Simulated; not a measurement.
Input file for the program:

Input:
```yaml
crystal:
  lattice:
    - [3.8888218005, 0.0, 0.0]
    - [0.0, 3.8888218005, 0.0]
    - [0.0, 0.0, 7.4236685054]
  atoms:
    - { symbol: Bi, position: [0.0, 0.5, 0.8309854121] }
    - { symbol: Bi, position: [0.5, 0.0, 0.1690145879] }
    - { symbol: Cl, position: [0.5, 0.0, 0.6506368021] }
    - { symbol: Cl, position: [0.0, 0.5, 0.3493631979] }
    - { symbol: O, position: [0.0, 0.0, 0.0] }
    - { symbol: O, position: [0.5, 0.5, 0.0] }
kpoints:
  mp_grid: { grid: [7, 7, 4] }
hamiltonian:
  xc: r2scan
  dispersion: d4
  pseudopotentials: { kind: paw }
scf:
  occupations: { method: gaussian, width: 0.01 }
relax:
  f_tol: 0.01
  max_steps: 60
  cell: { stress_tol: 0.015 }
output: { eigenvalues: true }
```

Output (shortened):

```
Pseudopotential: Bi, paw, valence charge 15
Pseudopotential: Cl, paw, valence charge 7
Pseudopotential: O, paw, valence charge 6
Functional definition: r2SCAN
Crystal: 6 atoms, lattice volume = 112.268 Å³
Basis set: ecut = 500 eV, 2819 PW (Γ), exchange–correlation on 120×120×240 points (64 copies of the dense FFT grid, shifted against one another)
Bands: 34, of which v1, the nominal top of the filled ones, is band 28 counted from 1 (27 counted from 0)
Symmetry: 16 space group operations
Space group: P4/nmm (ITA 129), of the structure as read, at distance tolerance 4.8e-5 Å
k-points: 30 of 196
SCF 1 converged in 7 iterations: F = -28130.300078 eV  dr2 = 1.89e-8
relax step   1: F+E_penalty+E_count = -28130.30007816 eV  Δ(F+E_penalty+E_count) = +0.000e0 eV  max|allowed force component| = 1.127e-2 eV/Å  Δτ_max = 0.0000 Å  P = +0.004 GPa  Ω = 112.268 Å³  (7 SCF iters, dr2 threshold 1.00e-7 eV, accepted)
Crystal: 6 atoms, lattice volume = 112.327 Å³
Basis set: ecut = 500 eV, 2843 PW (Γ), exchange–correlation on 120×120×240 points (64 copies of the dense FFT grid, shifted against one another)
SCF 2 converged in 6 iterations: F = -28130.300057 eV  dr2 = 2.99e-9
relax step   2: F+E_penalty+E_count = -28130.30005740 eV  Δ(F+E_penalty+E_count) = +2.075e-5 eV  max|allowed force component| = 1.537e-2 eV/Å  Δτ_max = 0.0016 Å  P = +0.002 GPa  Ω = 112.327 Å³  energy of the carried Pulay correction = -1.770e-5 eV  (6 SCF …
Crystal: 6 atoms, lattice volume = 112.290 Å³
SCF 3 converged in 8 iterations: F = -28130.300084 eV  dr2 = 1.19e-12
relax step   3: F+E_penalty+E_count = -28130.30008381 eV  Δ(F+E_penalty+E_count) = -5.647e-6 eV  max|allowed force component| = 1.389e-3 eV/Å  Δτ_max = 0.0006 Å  P = +0.004 GPa  Ω = 112.290 Å³  energy of the carried Pulay correction = -6.820e-6 eV  (8 SCF iters, accepted)
Crystal: 6 atoms, lattice volume = 112.305 Å³
SCF 4 converged in 6 iterations: F = -28130.300082 eV  dr2 = 2.44e-10
relax step   4: F+E_penalty+E_count = -28130.30008170 eV  Δ(F+E_penalty+E_count) = +2.110e-6 eV  max|allowed force component| = 1.110e-3 eV/Å  Δτ_max = 0.0002 Å  P = +0.002 GPa  Ω = 112.305 Å³  energy of the carried Pulay correction = -1.111e-5 eV  (6 SCF …
Crystal: 6 atoms, lattice volume = 112.305 Å³
SCF 5 converged in 5 iterations: F = -28130.300091 eV  dr2 = 1.35e-12
relax step   5: F+E_penalty+E_count = -28130.30009100 eV  Δ(F+E_penalty+E_count) = -9.308e-6 eV  max|allowed force component| = 1.109e-3 eV/Å  Δτ_max = 0.0000 Å  P = +0.002 GPa  Ω = 112.305 Å³  stress off target by 7.50e-3 GPa  SCF on the basis re-selected at …
SCF converged after 5 iterations
Stability not checked: this state was not tested for a lower state beside it, because too few of the mixer's solves of this state at the end of the SCF gave a …
Free energy (F): -28130.300091 eV
Harris-Foulkes:  -28130.300091 eV  (|F-HF|=1.46e-11)
Internal energy: -28130.300091 eV  (E = F + TS)
E sigma→0 (E₀):  -28130.300091 eV
Fermi energy:    8.975181 eV
--- Per-component energies (eV) ---
  E_band       = -245.769385
  E_kinetic    = 1275.253262
  E_local      = -4833.135409  (includes V_loc(G=0)·N_el)
  E_nonlocal   = 1283.627939
  E_hartree    = 1716.349658
  E_xc         = -640.158693
  E_vxc        = -796.388566  (∫ρ·V_xc dr)
  E_paw        = -23029.675586  (= ΣΔE_a)
  E_vpaw       = -656.004833  (= ΣTr[D̂ρ^β])
  E_aug_tail   = 0.001142  (compensation charges beyond the density's cutoff)
  E_vtau       = 48.177809  (kinetic-family band-sum trace: ∫τ·v_τ [+ j·A + Jᵃ·Aᵃ] dr)
  E_ewald      = -3903.272849
  E_disp       = -0.703954  (pairwise vdW)
  E_core_change = 1.414399  (= ΣΔE_core)
  E_smearing   =  0.000000  (= −TS)
  E_closure    =  0.000000  (closes the sum)
  Σ components = -28130.300091   (vs F -28130.300091, Δ=0.00e0)
--- Forces (eV/Å), atoms counted from 1 ---
  atom   1  Bi     0.00000000     0.00000000    -0.00032358
  atom   2  Bi     0.00000000     0.00000000     0.00032358
  atom   3  Cl     0.00000000     0.00000000     0.00110945
  atom   4  Cl     0.00000000     0.00000000    -0.00110945
  atom   5  O      0.00000000     0.00000000     0.00000000
  atom   6  O      0.00000000     0.00000000     0.00000000
  max |Σ_I F_I| component: 0.00e0 eV/Å
--- Stress (GPa, compression-positive) ---
       -0.000096       0.000000       0.000000
        0.000000      -0.000096       0.000000
        0.000000       0.000000       0.007497
  P = ⅓ Tr σ = 0.0024 GPa (0.024 kbar)
--- Band table (eV; the first three rows and the last of 30) ---
  k-point 0: bands = ["-15.2923", "-15.0444", "-15.0410", "-15.0410", "-15.0310", "-14.9985", "-14.9880", "-14.9695", "-14.9695", "-14.9612", "-12.0064", "-9.4730", "-6.8605", "-6.5592", "-1.9298", "0.6325", "2.8221", "2.8221", "5.4717", "5.6787", "5.8416", …
  k-point 1: bands = ["-15.2923", "-15.0445", "-15.0409", "-15.0409", "-15.0309", "-14.9985", "-14.9880", "-14.9696", "-14.9696", "-14.9612", "-12.0049", "-9.4730", "-6.9647", "-6.4513", "-1.8790", "0.5205", "2.8357", "2.8357", "5.3531", "5.6174", "5.6174", …
  k-point 2: bands = ["-15.2923", "-15.0445", "-15.0408", "-15.0408", "-15.0308", "-14.9986", "-14.9880", "-14.9697", "-14.9697", "-14.9612", "-12.0034", "-9.4730", "-7.0365", "-6.3760", "-1.8238", "0.4063", "2.8497", "2.8497", "5.2593", "5.4879", "5.4879", …
  k-point 29: bands = ["-15.2662", "-15.2563", "-15.0240", "-15.0222", "-14.9752", "-14.9742", "-14.9737", "-14.9718", "-14.9697", "-14.9667", "-10.3829", "-10.2400", "-6.2701", "-6.2361", "-2.4313", "-2.2783", "2.7246", "2.8871", "4.2413", "4.9135", …
--- Relaxed structure (4 steps of the walk, 3 accepted, 1 SCFs on fresh bases) ---
  F+E_penalty+E_count = -28130.30009100 eV   max|allowed force component| = 1.109e-3 eV/Å   (the final SCF, on the basis selected at the relaxed cell)
  cell:  # Å, volume = 112.3047 Å³
    - [3.888619240495815, 0.0, 0.0]
    - [0.0, 3.888619240495815, 0.0]
    - [0.0, 0.0, 7.426894602173143]
  atoms:
    - { symbol: Bi, position: [0.0, 0.5000000000000001, 0.8310998474058591] }
    - { symbol: Bi, position: [0.5000000000000001, 5.22024357439882e-54, 0.16890015259414098] }
    - { symbol: Cl, position: [0.5000000000000001, 0.0, 0.6505758208599701] }
    - { symbol: Cl, position: [0.0, 0.5000000000000001, 0.3494241791400301] }
    - { symbol: O, position: [0.0, 1.2272733663244316e-91, 0.0] }
    - { symbol: O, position: [0.5000000000000001, 0.5000000000000001, 0.0] }
```

Cost: very roughly 60 core-seconds on shared cores.

The workflow started from a Materials Project entry (that database holds measured and hypothetical structures alike); the Crystallography Open Database files this formula in space group No. 129, but the cells were not matched. Its standing as an ambient phase is unchecked. The cell was relaxed with r²SCAN+D4 under the symmetry of its start; its stability against distortions is not shown here. Spin–orbit coupling is left out wherever it is not named.

Potentials: the later of the program's two PAW sets.

The program is a plane-wave DFT code.
